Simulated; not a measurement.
Input file for the program:

Input:
```yaml
crystal:
  lattice:
    - [-1.4116952482, 1.4116952482, 1.9254019346]
    - [1.4116952482, -1.4116952482, 1.9254019346]
    - [1.4116952482, 1.4116952482, -1.9254019346]
  atoms:
    - { symbol: H, position: [0.8998880854, 0.8998880854, 0.0] }
    - { symbol: H, position: [0.1001119146, 0.1001119146, 0.0] }
kpoints:
  mp_grid: { grid: [14, 14, 14] }
  band_path:
    path:
      - [[0.0, 0.0, 0.0], [0.0, 0.0, 0.5], [0.25, 0.25, 0.25], [0.0, 0.5, 0.0], [0.0, 0.0, 0.0], [0.5, 0.5, -0.5], [0.3843937607, 0.6156062393, -0.3843937607]]  # Γ-X-P-N-Γ-M-S
      - [[-0.3843937607, 0.3843937607, 0.3843937607], [0.0, 0.0, 0.0]]  # S_0-Γ
      - [[0.0, 0.0, 0.5], [-0.2687875213, 0.2687875213, 0.5]]  # X-R
      - [[0.5, 0.5, -0.2687875213], [0.5, 0.5, -0.5]]  # G-M
      - [VBM, CBM]
    npoints: 12
basis: { xc_grid: 2 }
hamiltonian:
  xc: lda
  pseudopotentials: { kind: paw }
scf:
  n_extra_bands: 8
  convergence: { dr2_threshold: 0.0000000001 }
  occupations: { method: fixed }
checkpoint: { write: static.run }
output:
  forces: true
  stress: true
  eigenvalues: true
  cutoff_correction: 700 eV
  dos:
    e_range: [-15.0, 12.0]
    de: 0.05
    nscf_kmesh: { grid: [21, 21, 21] }
    projected: { site_lists: { cell: [H] } }
```

Output (shortened):

```
Pseudopotential: H, paw, valence charge 1
Functional definition: SPW92
Crystal: 2 atoms, lattice volume = 15.348 Å³
Basis set: ecut = 420 eV, 315 PW (Γ), exchange–correlation on 40×40×40 points (8 copies of the dense FFT grid, shifted against one another)
Bands: 9, of which v1, the nominal top of the filled ones, is band 1 counted from 1 (0 counted from 0)
Symmetry: 16 space group operations
Space group: I4/mmm (ITA 139), of the structure as read, at distance tolerance 2.5e-5 Å
k-points: 244 of 2744
SCF iter   1: F=—  HF=-31.070742 eV  |F-HF|=—  |Δ(HF+E_count)|=         —  Δρ=8.98e-3  dr2=8.32e-3  ethr=1.77e-3  ⟨swp⟩=3.5  Hψ=10886  notcnv=0  defer=1456
preconditioner: auto → none
SCF iter   2: F=—  HF=-31.068015 eV  |F-HF|=—  |Δ(HF+E_count)|=   2.73e-3  Δρ=3.10e-3  dr2=9.50e-4  ethr=4.16e-4  ⟨swp⟩=1.0  Hψ=4148  notcnv=0  defer=798
SCF iter   3: F=—  HF=-31.067664 eV  |F-HF|=—  |Δ(HF+E_count)|=   3.51e-4  Δρ=2.36e-4  dr2=3.58e-6  ethr=4.75e-5  ⟨swp⟩=2.0  Hψ=1821  notcnv=0  defer=1073
SCF iter   4: F=—  HF=-31.067665 eV  |F-HF|=—  |Δ(HF+E_count)|=   1.21e-6  Δρ=5.83e-5  dr2=3.32e-7  ethr=1.79e-7  ⟨swp⟩=2.0  Hψ=1760  notcnv=0  defer=680
SCF iter   5: F=—  HF=-31.067665 eV  |F-HF|=—  |Δ(HF+E_count)|=   1.43e-7  Δρ=6.01e-6  dr2=3.88e-9  ethr=1.66e-8  ⟨swp⟩=1.3  Hψ=1588  notcnv=0  defer=680
SCF iter   6: F=-31.067665 eV  HF=-31.067665 eV  |F-HF|=7.24e-12  |Δ(HF+E_count)|=   1.57e-9  Δρ=3.69e-7  dr2=1.76e-11  ethr=5.00e-12  ⟨swp⟩=7.0  Hψ=11267  notcnv=0
SCF 1 converged in 6 iterations: F = -31.067665 eV  dr2 = 1.76e-11
NSCF: frozen V_eff on 30 k-points
NSCF: frozen V_eff on 30 k-points
NSCF: frozen V_eff on 30 k-points
NSCF: frozen V_eff on 30 k-points
NSCF: frozen V_eff on 20 k-points
NSCF: frozen V_eff on 8 k-points
NSCF: frozen V_eff on 8 k-points
NSCF: frozen V_eff on 8 k-points
NSCF: frozen V_eff on 8 k-points
NSCF: frozen V_eff on 8 k-points
NSCF: frozen V_eff on 125 k-points
NSCF: frozen V_eff on 726 k-points
SCF converged after 6 iterations
Free energy (F): -31.067665 eV
Harris-Foulkes:  -31.067665 eV  (|F-HF|=7.24e-12)
Internal energy: -31.067665 eV  (E = F + TS)
E sigma→0 (E₀):  -31.067665 eV
Estimated correction to a cutoff of 700 eV: -0.004109 eV
Fermi energy:    -6.108768 eV
--- Per-component energies (eV) ---
  E_band       = -15.708418
  E_kinetic    = 25.883443
  E_local      = -35.700060  (includes V_loc(G=0)·N_el)
  E_nonlocal   = 3.147009
  E_hartree    = 7.114121
  E_xc         = -16.852759
  E_vxc        = -22.003443  (∫ρ·V_xc dr)
  E_paw        = -0.986009  (= ΣΔE_a)
  E_vpaw       = -1.261257  (= ΣTr[D̂ρ^β])
  E_aug_tail   = -0.002334  (compensation charges beyond the density's cutoff)
  E_ewald      = -13.671075
  E_smearing   =  0.000000  (= −TS)
  E_closure    =  0.000000  (closes the sum)
  Σ components = -31.067665   (vs F -31.067665, Δ=0.00e0)
  [band-id]    e_kinetic+e_local+e_nonlocal+2·e_hartree+e_vxc+e_vpaw+e_augmentation_tail = -15.708400   (vs E_band -15.708418, Δ=1.79e-5)
--- Forces (eV/Å), atoms counted from 1 ---
  atom   1  H      0.00000000     0.00000000    -0.00071793
  atom   2  H      0.00000000     0.00000000     0.00071793
  max |Σ_I F_I| component: 1.73e-18 eV/Å
--- Stress (GPa, compression-positive) ---
       -0.009813       0.000000       0.000000
        0.000000      -0.009813       0.000000
        0.000000       0.000000       0.023947
  P = ⅓ Tr σ = 0.0014 GPa (0.014 kbar)
--- Band table (eV; the first three rows and the last of 244) ---
  k-point 0: bands = ["-10.9473", "10.4349", "12.9494", "21.2808", "21.2808", "22.8282", "22.8282", "24.5494", "24.8547"]
  k-point 1: bands = ["-10.8052", "10.0027", "12.5178", "20.0464", "21.1562", "21.9393", "23.5423", "26.0624", "26.5001"]
  k-point 2: bands = ["-10.3874", "8.9586", "11.5197", "18.2176", "19.1291", "22.0013", "23.8350", "25.3511", "28.6120"]
  k-point 243: bands = ["-6.1088", "1.6192", "9.4757", "12.1794", "12.1794", "14.5626", "31.8932", "35.3586", "40.3218"]
```

Cost: around 7 core-seconds (rough) on shared cores.

The first step of the workflow began from a Materials Project structure, measured or hypothetical; the Crystallography Open Database copy checked does not list it. It is not the usual solid phase (space group No. 194). The cell was relaxed with LDA under the symmetry of its start; whether a distortion lowers the energy is not shown. The substance is a gas or liquid at ambient conditions. A crystal of weakly bound units computed without a dispersion correction: the cell and the soft elastic constants depend strongly on that.

Potentials: the later of the program's two PAW sets.

The program is a plane-wave DFT code.
